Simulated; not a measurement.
CeS (rock salt), relaxed without spin polarisation with r²SCAN (plane waves, PAW): a = 5.685 Å, b = 5.685 Å, c = 5.685 Å, α = 90.00°, β = 90.00°, γ = 90.00°.

```
Quantity        Result
--------------  ------
ΔH_f (eV/atom)   -2.25
```

### Question
The same phase is relaxed and computed with PBE in the same code. What are the cell and these values now?

### Answer
a = b = c = 5.686 Å, α = β = γ = 90.00°.

- ΔH_f (eV/atom) = -2.05

The 4f shell is in the valence, and the state reached may lie above the lowest one: real CeS carries local 4f moments, which these non-magnetic runs leave out, so the cells and formation energies are those of the non-magnetic state. Standing as an ambient phase not checked: CeS, rock salt. All cells were relaxed under the symmetry of their starts (and spin orders); stability against distortions was not tested throughout. Rows with no word on spin ran without spin polarisation. No Hubbard U is applied. Scalar-relativistic: spin–orbit coupling is off unless named, which matters more the heavier the elements.

Potentials: the later of the program's two PAW sets.

The program is a plane-wave DFT code.

Formation energies count from the lowest solids of the elements computed at the same level, not from gases.
